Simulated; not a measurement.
BeCo (CsCl type, Pm-3m), PBEsol in a plane-wave PAW code, all energies at zero smearing, with the estimated change up to a 700 eV cutoff added, with one set of potentials and settings (totals compare only within such a set). Cell of 2 atoms (1 Be, 1 Co): -5183.995 eV.

```csv
element,reference phase,E (eV/atom)
Be,"P6_3/mmc, 2 atoms in the cell",-90.3485
Co,"P6_3/mmc, 2 atoms in the cell, spin-polarised",-5093.0002
```

Formation energy per atom, worked out: (-5183.995 − 1×(-90.3485) − 1×(-5093.0002))/2 = -0.323 eV/atom (-31 kJ per mol of atoms), at 0 K, without zero-point energy or fitted corrections.

A made-up cell: these elements were put on the sites of a structure type; the Crystallography Open Database files this formula in space group No. 221, but the cells were not matched. Whether it is the stable phase at ambient conditions was not checked. The PBEsol relaxation kept the symmetry of its start; its stability against distortions is not shown here. Spin order of the final state: ferromagnetic, the only order run, not a proven ground state. The cell computed holds one magnetic atom, so no antiferromagnetic order was within reach. The references are the lowest solids computed at this level, not always the standard phases.

Potentials: the earlier of the program's two PAW sets. The files were generated under PBE; for other functionals the program regenerates the frozen cores, and for LDA and PBEsol the local potential too.
